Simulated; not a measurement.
SrO:
```xyz
2
Lattice="0.0000 2.5613 2.5613 2.5613 0.0000 2.5613 2.5613 2.5613 0.0000" Properties=species:S:1:pos:R:3 pbc="T T T"
Sr     2.5613     2.5613     2.5613
O      0.0000     0.0000     0.0000
```

Relaxed with PBEsol. Special points in fractions of this cell's reciprocal vectors: Γ (0.000, 0.000, 0.000); X (0.500, 0.000, 0.500); U (0.625, 0.250, 0.625); K (0.375, 0.375, 0.750); L (0.500, 0.500, 0.500); W (0.500, 0.250, 0.750).

Problem. List the band energies nearest the valence-band maximum at these points for DFT-PBEsol with PAW potentials.

Solution. In eV from the valence-band maximum; about four levels below and three above (degenerate sets whole), none deeper than 8.9 eV; points with the same levels are listed once.

```json
[
 {"k": "Γ", "below": "0.00 0.00 0.00", "above": "3.93 6.24 6.24 6.24"},
 {"k": "X", "below": "-0.39 -0.07 -0.07", "above": "3.20 7.89 10.27"},
 {"k": "U", "below": "-0.96 -0.57 -0.44", "above": "4.74 7.90 8.85"},
 {"k": "L", "below": "-2.22 -1.15 -1.15", "above": "6.57 8.34 8.96 8.96"},
 {"k": "W", "below": "-1.14 -0.41 -0.41", "above": "5.99 5.99 8.74"}
]
```

Space group Fm-3m (rock salt). The cell was relaxed with PBEsol under the symmetry of its start. Scalar-relativistic: spin–orbit coupling is off unless named, which matters more the heavier the elements.

Potentials: the earlier of the program's two PAW sets. The files were generated under PBE; for other functionals the program regenerates the frozen cores, and for LDA and PBEsol the local potential too.
